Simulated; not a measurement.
Input file for the program:

Input:
```yaml
crystal:
  lattice:
    - [0.0, 2.2159084602, 2.2159084602]
    - [2.2159084602, 0.0, 2.2159084602]
    - [2.2159084602, 2.2159084602, 0.0]
  atoms:
    - { symbol: Mg, position: [0.0, 0.0, 0.0] }
kpoints:
  mp_grid: { grid: [16, 16, 16] }
basis: { xc_grid: 2 }
hamiltonian:
  xc: lda
  pseudopotentials: { kind: paw }
scf:
  occupations: { method: gaussian, width: 0.1 }
relax:
  f_tol: 0.002
  max_steps: 60
  cell: { stress_tol: 0.008 }
output: { eigenvalues: true }
```

Output (shortened):

```
Pseudopotential: Mg, paw, valence charge 10
Functional definition: SPW92
Crystal: 1 atoms, lattice volume = 21.761 Å³
Basis set: ecut = 420 eV, 411 PW (Γ), exchange–correlation on 48×48×48 points (8 copies of the dense FFT grid, shifted against one another)
Bands: 9, of which v1, the nominal top of the filled ones, is band 5 counted from 1 (4 counted from 0)
Symmetry: 48 space group operations
Space group: Fm-3m (ITA 225), of the structure as read, at distance tolerance 2.8e-5 Å
k-points: 145 of 4096
SCF iter   1: F=—  HF=-1901.592871 eV  |F-HF|=—  |Δ(HF+E_count)|=         —  Δρ=6.53e-3  dr2=3.06e-3  ethr=1.77e-3  ⟨swp⟩=5.4  Hψ=9149  notcnv=0
preconditioner: auto → none
SCF iter   2: F=—  HF=-1901.589226 eV  |F-HF|=—  |Δ(HF+E_count)|=   3.65e-3  Δρ=1.83e-3  dr2=3.13e-4  ethr=3.06e-5  ⟨swp⟩=2.0  Hψ=3128  notcnv=0
SCF iter   3: F=—  HF=-1901.589047 eV  |F-HF|=—  |Δ(HF+E_count)|=   1.79e-4  Δρ=2.73e-4  dr2=1.69e-5  ethr=3.13e-6  ⟨swp⟩=2.0  Hψ=1880  notcnv=0
SCF iter   4: F=—  HF=-1901.589048 eV  |F-HF|=—  |Δ(HF+E_count)|=   1.02e-6  Δρ=1.97e-5  dr2=4.99e-8  ethr=1.69e-7  ⟨swp⟩=1.2  Hψ=1338  notcnv=0
iter 5 did not close the SCF: its close was put off for the readings that it lacked (scf_convergence_deferred on its scf_iter line)
SCF iter   5: F=-1901.589048 eV  HF=-1901.589048 eV  |F-HF|=8.58e-10  |Δ(HF+E_count)|=   5.17e-8  Δρ=3.65e-6  dr2=2.42e-9  ethr=4.99e-10  ⟨swp⟩=2.0  Hψ=2033  notcnv=0
SCF iter   6: F=-1901.589048 eV  HF=-1901.589048 eV  |F-HF|=2.59e-11  |Δ(HF+E_count)|=  9.11e-10  Δρ=3.66e-7  dr2=3.19e-11  ethr=2.42e-11  ⟨swp⟩=2.1  Hψ=3398  notcnv=0
SCF 1 converged in 6 iterations: F = -1901.589048 eV  dr2 = 3.19e-11
relax step   1: F+E_penalty+E_count = -1901.58904795 eV  Δ(F+E_penalty+E_count) = +0.000e0 eV  max|allowed force component| = 0.000e0 eV/Å  Δτ_max = 0.0000 Å  P = +0.028 GPa  Ω = 21.761 Å³  (6 SCF iters, dr2 threshold 1.00e-7 eV, accepted)
Crystal: 1 atoms, lattice volume = 21.774 Å³
iter 1 solved again at ethr=5.01e-11 eV; its pass at ethr=3.10e-3 eV (dr2=5.01e-9 eV) is discarded
SCF iter   1: F=—  HF=-1901.589049 eV  |F-HF|=—  |Δ(HF+E_count)|=         —  Δρ=5.82e-6  dr2=7.04e-9  ethr=5.01e-11  ⟨swp⟩=3.4  Hψ=12270  notcnv=0
preconditioner: auto → none
SCF iter   2: F=—  HF=-1901.589049 eV  |F-HF|=—  |Δ(HF+E_count)|=   8.01e-9  Δρ=2.62e-6  dr2=1.41e-9  ethr=2.01e-11  ⟨swp⟩=2.3  Hψ=4078  notcnv=0
SCF iter   3: F=-1901.589049 eV  HF=-1901.589049 eV  |F-HF|=9.09e-13  |Δ(HF+E_count)|=   2.23e-9  Δρ=8.24e-8  dr2=5.34e-13  ethr=1.41e-11  ⟨swp⟩=3.9  Hψ=3478  notcnv=0
SCF 2 converged in 3 iterations: F = -1901.589049 eV  dr2 = 5.34e-13
relax step   2: F+E_penalty+E_count = -1901.58904901 eV  Δ(F+E_penalty+E_count) = -1.058e-6 eV  max|allowed force component| = 0.000e0 eV/Å  Δτ_max = 0.0000 Å  P = +0.006 GPa  Ω = 21.774 Å³  energy of the carried Pulay correction = -2.851e-7 eV  (3 SCF iters, …
Crystal: 1 atoms, lattice volume = 21.774 Å³
iter 1 solved again at ethr=1.99e-8 eV; its pass at ethr=3.10e-3 eV (dr2=1.99e-6 eV) is discarded
SCF iter   1: F=—  HF=-1901.589050 eV  |F-HF|=—  |Δ(HF+E_count)|=         —  Δρ=1.26e-7  dr2=1.92e-12  ethr=1.99e-8  ⟨swp⟩=3.4  Hψ=12811  notcnv=0
preconditioner: auto → none
SCF iter   2: F=—  HF=-1901.589049 eV  |F-HF|=—  |Δ(HF+E_count)|=   1.07e-6  Δρ=1.21e-7  dr2=8.12e-13  ethr=1.92e-14 (applied; sched 1.00e-12)  ⟨swp⟩=3.5  Hψ=2820  notcnv=0
SCF iter   3: F=—  HF=-1901.589049 eV  |F-HF|=—  |Δ(HF+E_count)|=  6.82e-13  Δρ=5.27e-8  dr2=1.32e-13  ethr=1.00e-12  ⟨swp⟩=2.7  Hψ=5381  notcnv=0
SCF iter   4: F=-1901.589049 eV  HF=-1901.589049 eV  |F-HF|=2.27e-13  |Δ(HF+E_count)|=    0.00e0  Δρ=1.49e-8  dr2=1.88e-14  ethr=1.00e-12  ⟨swp⟩=3.9  Hψ=3601  notcnv=0
SCF 3 converged in 4 iterations: F = -1901.589049 eV  dr2 = 1.88e-14
relax step   3: F+E_penalty+E_count = -1901.58904926 eV  Δ(F+E_penalty+E_count) = -2.563e-7 eV  max|allowed force component| = 0.000e0 eV/Å  Δτ_max = 0.0000 Å  P = +0.006 GPa  Ω = 21.774 Å³  stress off target by 5.81e-3 GPa  SCF on the basis re-selected at …
basis re-selected at this cell: Δ(F+E_penalty+E_count) = -2.563e-7 eV, ΔP = +0.000 GPa vs the last step
SCF converged after 4 iterations
Stability not checked: this state was not tested for a lower state beside it, because too few of the mixer's solves of this state at the end of the SCF gave a …
Free energy (F): -1901.589049 eV
Harris-Foulkes:  -1901.589049 eV  (|F-HF|=2.27e-13)
Internal energy: -1901.586256 eV  (E = F + TS)
E sigma→0 (E₀):  -1901.587653 eV
Entropy (-TS):   -0.002793 eV (-2.793 meV/atom)
Fermi energy:    5.876261 eV
--- Per-component energies (eV) ---
  E_band       = -353.266358
  E_kinetic    = 75.540867
  E_local      = -1599.297809  (includes V_loc(G=0)·N_el)
  E_nonlocal   = 96.672622
  E_hartree    = 569.750793
  E_xc         = -28.387067
  E_vxc        = -36.904375  (∫ρ·V_xc dr)
  E_paw        = -271.314252  (= ΣΔE_a)
  E_vpaw       = -28.779253  (= ΣTr[D̂ρ^β])
  E_aug_tail   = -0.000001  (compensation charges beyond the density's cutoff)
  E_ewald      = -744.701888
  E_core_change = 0.150479  (= ΣΔE_core)
  E_smearing   = -0.002793  (= −TS)
  E_closure    =  0.000000  (closes the sum)
  Σ components = -1901.589049   (vs F -1901.589049, Δ=0.00e0)
  [band-id]    e_kinetic+e_local+e_nonlocal+2·e_hartree+e_vxc+e_vpaw+e_augmentation_tail = -353.266364   (vs E_band -353.266358, Δ=-6.43e-6)
--- Forces (eV/Å), atoms counted from 1 ---
  atom   1  Mg     0.00000000     0.00000000     0.00000000
  max |Σ_I F_I| component: 0.0 eV/Å
--- Stress (GPa, compression-positive) ---
        0.005809       0.000000       0.000000
        0.000000       0.005809       0.000000
        0.000000       0.000000       0.005809
  P = ⅓ Tr σ = 0.0058 GPa (0.058 kbar)
--- Band table (eV; the first three rows and the last of 145) ---
  k-point 0: bands = ["-69.3629", "-36.7692", "-36.7692", "-36.7692", "-1.2503", "18.5022", "18.5022", "18.5022", "20.5918"]
  k-point 1: bands = ["-69.3627", "-36.7707", "-36.7694", "-36.7694", "-1.1601", "17.1113", "18.3049", "18.3049", "20.6536"]
  k-point 2: bands = ["-69.3623", "-36.7751", "-36.7700", "-36.7700", "-0.8900", "15.0243", "17.9308", "17.9308", "20.3919"]
  k-point 144: bands = ["-69.3576", "-36.7958", "-36.7958", "-36.7845", "7.3681", "7.3681", "7.9043", "9.5660", "21.2849"]
--- Relaxed structure (2 steps of the walk, 2 accepted, 1 SCFs on fresh bases) ---
  F+E_penalty+E_count = -1901.58904926 eV   max|allowed force component| = 0.000e0 eV/Å   (the final SCF, on the basis selected at the relaxed cell)
  cell:  # Å, volume = 21.7739 Å³
    - [0.0, 2.2163361445092153, 2.2163361445092153]
    - [2.2163361445092153, 0.0, 2.2163361445092153]
    - [2.2163361445092153, 2.2163361445092153, 0.0]
  atoms:
    - { symbol: Mg, position: [0.0, 0.0, 0.0] }
```

Cost: roughly 7 core-seconds on shared cores.

The first step of the workflow began from a Materials Project structure, measured or hypothetical; the Crystallography Open Database copy checked does not list it. It is not the phase usual at ambient conditions (space group No. 194). The cell was relaxed with LDA under the symmetry of its start; whether a distortion lowers the energy is not shown.

Potentials: the later of the program's two PAW sets.

The program is a plane-wave DFT code.
